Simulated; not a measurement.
HfH3: how the plane-wave cutoff moves the results

Theory: DFT PBE, scalar-relativistic, plane waves, PAW.

```
Hf H
1.0
    -1.52651    1.52651    3.03403
     1.52651   -1.52651    3.03403
     1.52651    1.52651   -3.03403
Hf H
1 3
Direct
  0.00000 0.00000 0.00000
  0.75000 0.25000 0.50000
  0.25000 0.75000 0.50000
  0.50000 0.50000 0.00000
```

The Γ-centred k-mesh is 20×20×20, the occupation rule is Gaussian smearing, 0.1 eV and the spin treatment is unpolarised. The valence charge of the PAW sets is Hf 26, H 1.

The atoms are held and the plane-wave cutoff is swept. Energies are extrapolated to zero smearing and count from the reference run, 600 eV. The cell isn't necessarily relaxed at this level. Spin–orbit coupling is left out. Pressure is positive in compression and holds a correction for the finite cutoff (Pulay stress).

(1) Tried: 200, 250, 300, 350, 420, 500, 600 eV. From which plane-wave cutoff on does the energy per atom stay within 100, 10 and 1 meV of the reference?

## Answers

(1) 300 for 100 meV, 350 for 10 meV, 500 for 1 meV. The reference itself isn't shown to be converged.

```
cutoff (eV)  ΔE (meV/atom) P (GPa) plane waves at Γ
        200           1538     1.30               187
        250            285     0.49               259
        300           42.4     0.85               325
        350           9.49     1.06               437
        420           1.72     0.82               559
        500           0.25     0.77               711
        600           0.00     0.76               937
```

Run times: 7 timed runs behind this (PBE single point; inputs of 4 atoms) took 7.3 to 24 s of wall time each (median 9.9 s), on 2 threads (processor not recorded). The program was a development build.
